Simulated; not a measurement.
K2PtCl4:
```yaml
crystal:
  lattice:
    - [7.03320, 0.00000, 0.00000]
    - [0.00000, 7.03320, 0.00000]
    - [0.00000, 0.00000, 4.12770]
  atoms:
    - { symbol: K, position: [0.00000, 0.50000, 0.50000] }
    - { symbol: K, position: [0.50000, 0.00000, 0.50000] }
    - { symbol: Pt, position: [0.00000, 0.00000, 0.00000] }
    - { symbol: Cl, position: [0.23277, 0.76723, 0.00000] }
    - { symbol: Cl, position: [0.76723, 0.23277, 0.00000] }
    - { symbol: Cl, position: [0.23277, 0.23277, 0.00000] }
    - { symbol: Cl, position: [0.76723, 0.76723, 0.00000] }
```

Relaxed with r²SCAN. Special points in fractions of this cell's reciprocal vectors: Γ (0.000, 0.000, 0.000); X (0.000, 0.500, 0.000); M (0.500, 0.500, 0.000); Z (0.000, 0.000, 0.500); R (0.000, 0.500, 0.500); A (0.500, 0.500, 0.500).

### Question
List the band energies nearest the valence-band maximum at these points for DFT-r²SCAN with PAW potentials.

### Answer
In eV from the valence-band maximum; about four levels below and three above (degenerate sets whole), none deeper than 8.9 eV; points with the same levels are listed once.

| k | below | above |
|---|---|---|
| Γ | -1.12 -0.77 -0.06 -0.06 | 3.02 4.25 5.83 |
| X | -1.10 -0.51 -0.09 0.00 | 2.71 5.49 5.67 |
| M | -1.08 -0.18 -0.02 -0.02 | 2.17 6.16 6.43 6.43 |
| Z | -0.59 -0.27 -0.27 -0.04 | 3.06 4.47 5.89 |
| R | -0.43 -0.37 -0.25 -0.02 | 2.77 4.93 6.81 |
| A | -0.33 -0.33 -0.25 -0.01 | 2.33 5.22 7.21 |

Space group P4/mmm. The first step of the workflow began from a Materials Project structure, measured or hypothetical; the Crystallography Open Database files this formula in space group No. 123, but the cells were not matched. Whether it is the stable phase at ambient conditions was not checked. Symmetry was held in the r²SCAN relaxation; whether a distortion lowers the energy is not shown. The run is not spin-polarised. Scalar-relativistic: spin–orbit coupling is off unless named, which matters more the heavier the elements.

Potentials: the later of the program's two PAW sets.
